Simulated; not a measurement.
In PBE+D3(BJ) in a plane-wave PAW code, C in the trigonal phase (R-3m; C on 6c, C on 6c) relaxes to a = 2.465 Å, c = 20.884 Å. C on 6c has 3 nearest neighbours from 1.42 Å (trigonal planar); C on 6c has 3 nearest neighbours from 1.42 Å (trigonal planar).

Electronic character: no gap, with almost no states at the Fermi level (zero-gap or semimetallic).

The workflow started from a Materials Project entry (that database holds measured and hypothetical structures alike); the Crystallography Open Database files this formula in space group No. 166, but the cells were not matched. It is not the phase usual at ambient conditions (space group No. 194, 227). The cell was relaxed with PBE+D3(BJ) under the symmetry of its start; its stability against distortions is not shown here.

Potentials: the later of the program's two PAW sets.
